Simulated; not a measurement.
This input for PaIr2As2 (ThCr2Si2-type structure) was spoiled on purpose:

```yaml
crystal:
  lattice:
    - [-2.0053849009, 2.0053849009, 5.6185801075]
    - [2.0053849009, -2.0053849009, 5.6185801075]
    - [2.0053849009, 2.0053849009, -5.6185801075]
  atoms:
    - { symbol: Pa, position: [0.0, 0.0, 0.0], spin: 2.0 }
    - { symbol: Ir, position: [0.75, 0.25, 0.5] }
    - { symbol: Ir, position: [0.25, 0.75, 0.5] }
    - { symbol: As, position: [0.3822505954, 0.3822505954, 0.0] }
    - { symbol: As, position: [0.6177494046, 0.6177494046, 0.0] }
basis:
  ecutwfc: 420
  ecutrho_ratio: 4
kpoints:
  mp_grid: { grid: [10, 10, 10] }
hamiltonian:
  xc: pbe
  pseudopotentials: { kind: nc }
scf:
  occupations: { method: gaussian, width: 0.05 }
  max_iter: 80
output:
  forces: true
  stress: true
magnetization:
  spin_polarized: true
  spin_orbit: true
```

Launched as:
```sh
dft run input.yaml --threads 4 --pin off --max-ram 6144MiB --backend cpu --events-out ev --progress --plain --runs-dir out
```

Problem. What is wrong with it?

Solution. Spin-orbit coupling on scalar files. Against the sound input: magnetization: {"spin_polarized": true} → {"spin_polarized": true, "spin_orbit": true}; hamiltonian.pseudopotentials: {"kind": "nc"} (the cap on iterations is only a precaution).

What the program printed:

```
Error: 2 input errors — fix all and re-run
  1. inconsistent input (magnetization.spin_orbit, magnetization.noncollinear): true requires noncollinear: true — spin–orbit coupling acts on 2-spinor wavefunctions; set both flags
  2. inconsistent input (magnetization.spin_orbit, hamiltonian.pseudopotentials.kind): true requires a fully-relativistic hamiltonian.pseudopotentials.kind (nc_fr or paw_fr), or kind: all_electron without datasets and paw, which then solves Dirac's equation on LAPW. paw_fr resolves this project's PAW files (source: dft) by j as it reads them
```

The input was refused before any iteration. It ran for 0.02 s on 4 threads of Arm Neoverse N1 (shared host), peak memory 0.08 GiB. The run before the change (PBE, 420 eV, 10×10×10 mesh) gave:

| run | P (GPa) | gap on the mesh (eV) | cell moment (μB) | largest force component (eV/Å) |
| --- | --- | --- | --- | --- |
| sound | 0.0 | metal | 0.00 | 0.007 |

The start was a prototype's sites filled with these elements, not a measured cell.
